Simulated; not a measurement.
An input:

Input:
```yaml
crystal:
  lattice:
    - [3.2974390502, 2.083074331, 0.0]
    - [-3.2974390502, 2.083074331, 0.0]
    - [-2.1067415773, 0.0, 7.0215364046]
  atoms:
    - { symbol: Ca, position: [0.8227842596, 0.8227842596, 0.75] }
    - { symbol: Ca, position: [0.1772157404, 0.1772157404, 0.25] }
    - { symbol: C, position: [0.1425044172, 0.5769314032, 0.5592740919] }
    - { symbol: C, position: [0.8574955828, 0.4230685968, 0.4407259081] }
    - { symbol: C, position: [0.5769314032, 0.1425044172, 0.9407259081] }
    - { symbol: C, position: [0.4230685968, 0.8574955828, 0.0592740919] }
kpoints:
  mp_grid: { grid: [8, 8, 4] }
hamiltonian:
  xc: r2scan
  pseudopotentials: { kind: paw }
scf:
  occupations: { method: gaussian, width: 0.01 }
relax:
  f_tol: 0.01
  max_steps: 60
  cell: { stress_tol: 0.015 }
output: { eigenvalues: true }
```

Task: How many symmetry operations and irreducible k-points will the run report?

Result: 4 operations, 78 of 256 k-points.

Task: With a cutoff of 500 eV, how many plane waves at Γ?

Result: 2445.

It took around 60 core-seconds (rough) on shared server cores.

Space group C2/c. The workflow started from a Materials Project entry (that database holds measured and hypothetical structures alike); the Crystallography Open Database copy checked does not list it. COD files the formula under space group No. 2, so this cell is another polymorph or a model. Whether it is the stable phase at ambient conditions was not checked. Symmetry was held in the r²SCAN relaxation; whether a distortion lowers the energy is not shown.

Potentials: the later of the program's two PAW sets.

The program is a plane-wave DFT code.
